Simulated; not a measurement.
Input file for the program:

Input:
```yaml
crystal:
  lattice:
    - [5.2782916053, 0.0, 0.0]
    - [0.0, 5.2782916053, 0.0]
    - [0.0, 0.0, 5.2782916053]
  atoms:
    - { symbol: S, position: [0.0, 0.0, 0.0] }
    - { symbol: S, position: [0.5, 0.5, 0.5] }
    - { symbol: Au, position: [0.25, 0.25, 0.75] }
    - { symbol: Au, position: [0.25, 0.75, 0.25] }
    - { symbol: Au, position: [0.75, 0.75, 0.75] }
    - { symbol: Au, position: [0.75, 0.25, 0.25] }
kpoints:
  mp_grid: { grid: [5, 5, 5] }
hamiltonian:
  xc: r2scan
  pseudopotentials: { kind: paw }
scf:
  occupations: { method: gaussian, width: 0.01 }
relax:
  f_tol: 0.01
  max_steps: 60
  cell: { stress_tol: 0.008 }
output: { eigenvalues: true }
```

Output (shortened):

```
Pseudopotential: S, paw, valence charge 6
Pseudopotential: Au, paw, valence charge 19
Functional definition: r2SCAN
Crystal: 6 atoms, lattice volume = 147.055 Å³
Basis set: ecut = 500 eV, 3743 PW (Γ), exchange–correlation on 160×160×160 points (64 copies of the dense FFT grid, shifted against one another)
Bands: 53, of which v1, the nominal top of the filled ones, is band 44 counted from 1 (43 counted from 0)
Symmetry: 48 space group operations
Space group: Pn-3m (ITA 224), of the structure as read, at distance tolerance 5.3e-5 Å
k-points: 10 of 125
SCF iter   1: F=—  HF=-54466.333063 eV  |F-HF|=—  |Δ(HF+E_count)|=         —  Δρ=8.71e-3  dr2=1.26e-1  dr2_τ=1.18e-1  ethr=1.77e-3  ⟨swp⟩=7.5  Hψ=2174  notcnv=0
preconditioner: auto → Resta (q_TF=auto, 2.505 Å⁻¹)
SCF iter   2: F=—  HF=-54466.330481 eV  |F-HF|=—  |Δ(HF+E_count)|=   2.58e-3  Δρ=3.00e-3  dr2=6.89e-3  dr2_τ=4.56e-3  ethr=1.43e-4  ⟨swp⟩=2.2  Hψ=902  notcnv=0  defer=27
SCF iter   3: F=—  HF=-54466.331979 eV  |F-HF|=—  |Δ(HF+E_count)|=   1.50e-3  Δρ=1.38e-3  dr2=9.64e-4  dr2_τ=1.66e-4  ethr=7.83e-6  ⟨swp⟩=2.8  Hψ=848  notcnv=0  defer=27
SCF iter   4: F=—  HF=-54466.332459 eV  |F-HF|=—  |Δ(HF+E_count)|=   4.79e-4  Δρ=2.03e-4  dr2=3.71e-5  dr2_τ=4.72e-6  ethr=1.10e-6  ⟨swp⟩=2.0  Hψ=1004  notcnv=0  defer=27
SCF iter   5: F=—  HF=-54466.332438 eV  |F-HF|=—  |Δ(HF+E_count)|=   2.02e-5  Δρ=3.78e-5  dr2=2.18e-6  dr2_τ=1.60e-7  ethr=4.21e-8  ⟨swp⟩=2.6  Hψ=912  notcnv=0  defer=27
SCF iter   6: F=-54466.332439 eV  HF=-54466.332439 eV  |F-HF|=9.98e-9  |Δ(HF+E_count)|=   1.02e-6  Δρ=7.85e-6  dr2=8.28e-8  dr2_τ=8.54e-9  ethr=1.14e-10  ⟨swp⟩=8.9  Hψ=2574  notcnv=0
SCF 1 converged in 6 iterations: F = -54466.332439 eV  dr2 = 8.28e-8
relax step   1: F+E_penalty+E_count = -54466.33243940 eV  Δ(F+E_penalty+E_count) = +0.000e0 eV  max|allowed force component| = 6.939e-18 eV/Å  Δτ_max = 0.0000 Å  P = +0.005 GPa  Ω = 147.055 Å³  (6 SCF iters, dr2 threshold 1.00e-7 eV, accepted)
Crystal: 6 atoms, lattice volume = 147.055 Å³
iter 1 solved again at ethr=1.47e-7 eV; its pass at ethr=3.10e-3 eV (dr2=1.29e-4 eV) is discarded
SCF iter   1: F=—  HF=-54466.332433 eV  |F-HF|=—  |Δ(HF+E_count)|=         —  Δρ=8.02e-6  dr2=8.52e-8  dr2_τ=8.62e-9  ethr=1.47e-7  ⟨swp⟩=3.6  Hψ=3618  notcnv=0
preconditioner: auto → Resta (q_TF=auto, 2.505 Å⁻¹)
SCF iter   2: F=—  HF=-54466.332439 eV  |F-HF|=—  |Δ(HF+E_count)|=   6.71e-6  Δρ=4.20e-6  dr2=1.96e-8  dr2_τ=1.98e-9  ethr=9.69e-11  ⟨swp⟩=2.7  Hψ=956  notcnv=0
SCF iter   3: F=—  HF=-54466.332439 eV  |F-HF|=—  |Δ(HF+E_count)|=   1.31e-8  Δρ=1.72e-6  dr2=3.84e-9  dr2_τ=3.57e-10  ethr=2.23e-11  ⟨swp⟩=2.3  Hψ=787  notcnv=0
SCF iter   4: F=—  HF=-54466.332439 eV  |F-HF|=—  |Δ(HF+E_count)|=   3.40e-9  Δρ=1.96e-7  dr2=3.61e-11  dr2_τ=2.87e-12  ethr=4.36e-12  ⟨swp⟩=2.1  Hψ=789  notcnv=0
SCF iter   5: F=—  HF=-54466.332439 eV  |F-HF|=—  |Δ(HF+E_count)|=  3.64e-11  Δρ=3.91e-8  dr2=2.71e-12  dr2_τ=1.23e-13  ethr=1.00e-12  ⟨swp⟩=1.0  Hψ=530  notcnv=0
SCF iter   6: F=-54466.332439 eV  HF=-54466.332439 eV  |F-HF|=4.37e-11  |Δ(HF+E_count)|=  4.37e-11  Δρ=1.08e-8  dr2=2.50e-13  dr2_τ=1.15e-14  ethr=1.00e-12  ⟨swp⟩=5.0  Hψ=1914  notcnv=0
SCF 2 converged in 6 iterations: F = -54466.332439 eV  dr2 = 2.50e-13
relax step   2: F+E_penalty+E_count = -54466.33243943 eV  Δ(F+E_penalty+E_count) = -3.319e-8 eV  max|allowed force component| = 3.084e-18 eV/Å  Δτ_max = 0.0000 Å  P = +0.004 GPa  Ω = 147.055 Å³  stress off target by 4.37e-3 GPa  SCF on the basis re-selected …
basis re-selected at this cell: Δ(F+E_penalty+E_count) = -3.319e-8 eV, ΔP =  0.000 GPa vs the last step
the relaxation is at rest under the 48 symmetry operations that the run kept from its start: a minimum is not shown …
SCF converged after 6 iterations
Stability not checked: this state was not tested for a lower state beside it, because too few of the mixer's solves of this state at the end of the SCF gave a …
Free energy (F): -54466.332439 eV
Harris-Foulkes:  -54466.332439 eV  (|F-HF|=4.37e-11)
Internal energy: -54466.332439 eV  (E = F + TS)
E sigma→0 (E₀):  -54466.332439 eV
Fermi energy:    9.831804 eV
--- Per-component energies (eV) ---
  E_band       = -1664.622407
  E_kinetic    = 2638.716750
  E_local      = -10925.825358  (includes V_loc(G=0)·N_el)
  E_nonlocal   = 355.994807
  E_hartree    = 4550.949318
  E_xc         = -1054.080659
  E_vxc        = -1416.750115  (∫ρ·V_xc dr)
  E_paw        = -40144.234683  (= ΣΔE_a)
  E_vpaw       = -1513.550739  (= ΣTr[D̂ρ^β])
  E_aug_tail   = 0.003039  (compensation charges beyond the density's cutoff)
  E_vtau       = 94.890542  (kinetic-family band-sum trace: ∫τ·v_τ [+ j·A + Jᵃ·Aᵃ] dr)
  E_ewald      = -9886.930826
  E_core_change = -0.924828  (= ΣΔE_core)
  E_smearing   =  0.000000  (= −TS)
  E_closure    = 0.000000  (closes the sum)
  Σ components = -54466.332439   (vs F -54466.332439, Δ=0.00e0)
  [band-id]    e_kinetic+e_local+e_nonlocal+2·e_hartree+e_vxc+e_vpaw+e_augmentation_tail+e_vtau = -1664.622438   (vs E_band -1664.622407, Δ=-3.14e-5)
--- Forces (eV/Å), atoms counted from 1 ---
  atom   1  S      0.00000000     0.00000000     0.00000000
  atom   2  S      0.00000000     0.00000000     0.00000000
  atom   3  Au     0.00000000     0.00000000     0.00000000
  atom   4  Au     0.00000000     0.00000000     0.00000000
  atom   5  Au     0.00000000     0.00000000     0.00000000
  atom   6  Au     0.00000000     0.00000000     0.00000000
  max |Σ_I F_I| component: 9.25e-18 eV/Å
--- Stress (GPa, compression-positive) ---
        0.004367       0.000000       0.000000
        0.000000       0.004367       0.000000
        0.000000       0.000000       0.004367
  P = ⅓ Tr σ = 0.0044 GPa (0.044 kbar)
--- Band table (eV; the first three rows and the last of 10) ---
  k-point 0: bands = ["-97.4792", "-97.4790", "-97.4790", "-97.4790", "-48.7130", "-48.7036", "-48.7036", "-48.7036", "-48.1785", "-48.1785", "-48.1742", "-48.1742", "-48.1742", "-48.1727", "-48.1727", "-48.1727", "-6.0789", "-4.6513", "1.7255", "1.7255", …
  k-point 1: bands = ["-97.4792", "-97.4791", "-97.4790", "-97.4790", "-48.7121", "-48.7045", "-48.7036", "-48.7036", "-48.1781", "-48.1779", "-48.1746", "-48.1741", "-48.1741", "-48.1733", "-48.1728", "-48.1728", "-5.9671", "-4.8227", "1.8310", "1.8310", …
  k-point 2: bands = ["-97.4792", "-97.4791", "-97.4790", "-97.4790", "-48.7098", "-48.7068", "-48.7036", "-48.7036", "-48.1770", "-48.1765", "-48.1757", "-48.1747", "-48.1739", "-48.1739", "-48.1730", "-48.1730", "-5.6561", "-5.2250", "2.0494", "2.0494", …
  k-point 9: bands = ["-97.4791", "-97.4791", "-97.4791", "-97.4791", "-48.7126", "-48.7042", "-48.7035", "-48.7035", "-48.1778", "-48.1778", "-48.1775", "-48.1732", "-48.1732", "-48.1727", "-48.1727", "-48.1727", "-5.8997", "-4.8304", "1.8198", "1.8198", …
--- Relaxed structure (1 steps of the walk, 1 accepted, 1 SCFs on fresh bases) ---
  F+E_penalty+E_count = -54466.33243943 eV   max|allowed force component| = 3.084e-18 eV/Å   (the final SCF, on the basis selected at the relaxed cell)
  cell:  # Å, volume = 147.0551 Å³
    - [5.2782916053, 0.0, 0.0]
    - [0.0, 5.2782916053, 0.0]
    - [0.0, 0.0, 5.2782916053]
  atoms:
    - { symbol: S, position: [0.0, 0.0, 0.0] }
    - { symbol: S, position: [0.49999999999999994, 0.49999999999999994, 0.49999999999999994] }
    - { symbol: Au, position: [0.24999999999999997, 0.24999999999999997, 0.7499999999999999] }
    - { symbol: Au, position: [0.24999999999999997, 0.7499999999999999, 0.24999999999999997] }
    - { symbol: Au, position: [0.7499999999999999, 0.7499999999999999, 0.7499999999999999] }
    - { symbol: Au, position: [0.7499999999999999, 0.24999999999999997, 0.24999999999999997] }
```

Cost: around 17 core-seconds (rough) on shared cores.

The first step of the workflow began from a Materials Project structure, measured or hypothetical; the Crystallography Open Database files this formula in space group No. 224, but the cells were not matched. Its standing as an ambient phase is unchecked. The r²SCAN relaxation kept the symmetry of its start; whether a distortion lowers the energy is not shown. Scalar-relativistic: spin–orbit coupling is off unless named, which matters more the heavier the elements.

Potentials: the later of the program's two PAW sets.

The program is a plane-wave DFT code.
